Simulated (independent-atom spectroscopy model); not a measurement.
Photoelectron survey of ZnH₂S₂O₈

Material: ZnH₂S₂O₈, density 2.794 g/cm³ (from a DFT-relaxed cell). Simulated survey. Each area is atoms × Dirac-Hartree-Slater cross section × dipole angular factor (unpolarised light) × TPP-2M mean free path, with flat transmission and tabulated elemental binding energies, so there are no chemical shifts. The TPP-2M gap parameter is set to 0, which shortens the paths if the solid is an insulator. At this photon energy non-dipole terms are ignored and TPP-2M is extrapolated. Listed are full shells bound by more than 14 eV, with kinetic energy above 150 eV and area above 1 % of the strongest (a doublet is listed only if both partners pass the cuts on binding and kinetic energy, and then whole if its stronger partner passes 1 %); Auger lines and the 2s levels of N, O and F are left out, and shallow levels are bands in real solids.

Conditions: photon energy 2984.3 eV, 54.7° between source and analyser.

| binding energy (eV) | assignment | relative intensity |
| --- | --- | --- |
| 88.6 | Zn 3p3/2 | 10.8 |
| 91.4 | Zn 3p1/2 | 5.7 |
| 139.8 | Zn 3s | 9.3 |
| 162.5 | S 2p3/2 | 7.8 |
| 163.6 | S 2p1/2 | 4.0 |
| 230.9 | S 2s | 19.7 |
| 532.0 | O 1s | 100.0 |
| 1021.8 | Zn 2p3/2 | 70.2 |
| 1044.9 | Zn 2p1/2 | 36.8 |
| 1196.2 | Zn 2s | 41.3 |
| 2472.0 | S 1s | 90.7 |

Problem. How do the shares of the listed intensity compare with the atomic fractions?

Solution. Zn: 43.9 % of the intensity, 7.7 % of the atoms; S: 30.9 % of the intensity, 15.4 % of the atoms; O: 25.2 % of the intensity, 61.5 % of the atoms. Subshell cross sections and mean free paths differ from peak to peak. No peak is listed for H (not excited, outside the range or under the cut).
